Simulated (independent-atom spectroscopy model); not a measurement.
## Data sheet for CuO from an independent-atom model

Density 6.31 g/cm³ (nominal value); formula mass 79.5 g/mol; mass fractions Cu 79.9 %, O 20.1 %.

**Photon attenuation.** Computed as the mass-weighted sum of elemental attenuation coefficients from the Elam tables.

| hν (keV) | μ/ρ (cm²/g) | half-value layer (mm) | photo (%) | coherent (%) | incoherent (%) |
| --- | --- | --- | --- | --- | --- |
| 2.08 | 1678 | 0.000654 | 99.8 | 0.2 | 0.0 |
| 5 | 161.4 | 0.00681 | 98.4 | 1.5 | 0.0 |
| 10 | 173.7 | 0.00632 | 99.3 | 0.7 | 0.1 |
| 15 | 59.53 | 0.0185 | 98.6 | 1.2 | 0.2 |
| 16.5 | 45.91 | 0.0239 | 98.3 | 1.4 | 0.2 |
| 59.54 | 1.337 | 0.822 | 83.0 | 6.8 | 10.2 |
| 80 | 0.6433 | 1.71 | 70.7 | 8.5 | 20.8 |
| 100 | 0.3975 | 2.76 | 58.0 | 9.2 | 32.8 |
| 463 | 0.08765 | 12.5 | 2.9 | 2.3 | 94.9 |
| 661.7 | 0.07353 | 14.9 | 1.4 | 1.3 | 97.3 |

**Core-loss edges.** Calculated core-loss signals from Born partial cross sections, each subshell integrated from its own tabulated edge; fine structure, white lines and giant resonances are missing. Listed are K, p, d and f edges from 35 to 3200 eV; where a pair is split by more than 0.35 of the window only the lower edge is given, and overlap of windows is ignored.

Conditions: 80 keV beam, collection semi-angle 50 mrad, window 100 eV.

| edge (eV) | assignment | relative intensity | cross section (b) |
| --- | --- | --- | --- |
| 75 | Cu M2,3 | 100.0 | 59700 |
| 532 | O K | 5.4 | 3210 |
| 933 | Cu L2,3 | 5.4 | 3220 |

**Electron mean free paths.** Computed with TPP-2M (inelastic) and free-atom Dirac partial waves (elastic, transport); the effective attenuation length for overlayers is L = λ(1 − 0.738 ω) with albedo ω = λ/(λ + λ_tr). The TPP-2M gap parameter is 1.4 eV. Both formulas are extrapolated above 2 keV.

TPP-2M valence count per formula unit: 17; free-electron plasmon energy 33.4 eV.

| energy (eV) | inelastic λ (nm) | elastic (nm) | transport (nm) | albedo | attenuation length (nm) |
| --- | --- | --- | --- | --- | --- |
| 240 | 0.721 | 0.508 | 1.11 | 0.394 | 0.512 |
| 300 | 0.820 | 0.561 | 1.33 | 0.381 | 0.589 |
| 500 | 1.14 | 0.736 | 2.27 | 0.334 | 0.859 |
| 700 | 1.44 | 0.890 | 3.40 | 0.298 | 1.13 |
| 855 | 1.67 | 1.00 | 4.41 | 0.275 | 1.33 |
| 1200 | 2.16 | 1.22 | 6.97 | 0.236 | 1.78 |
| 3000 | 4.44 | 2.18 | 26.4 | 0.144 | 3.97 |
| 5000 | 6.76 | 3.09 | 58.2 | 0.104 | 6.24 |

**Photoelectron survey.** Peak areas are calculated for a homogeneous solid (computed cross sections, dipole angular factors, TPP-2M paths, tabulated binding energies of the elements, no chemical shifts). The TPP-2M gap parameter is 1.4 eV. At this photon energy non-dipole terms are ignored and TPP-2M is extrapolated. Listed are full shells bound by more than 14 eV, with kinetic energy above 150 eV and area above 1 % of the strongest (a doublet is listed only if both partners pass the cuts on binding and kinetic energy, and then whole if its stronger partner passes 1 %); Auger lines and the 2s levels of N, O and F are left out, and shallow levels are bands in real solids.

Conditions: photon energy 2984.3 eV, 54.7° between source and analyser.

```tsv
binding energy (eV)	assignment	relative intensity
75.1	Cu 3p3/2	14.7
77.3	Cu 3p1/2	7.8
122.5	Cu 3s	13.5
532.0	O 1s	20.0
932.7	Cu 2p3/2	100.0
952.3	Cu 2p1/2	52.4
1096.7	Cu 2s	63.9
```
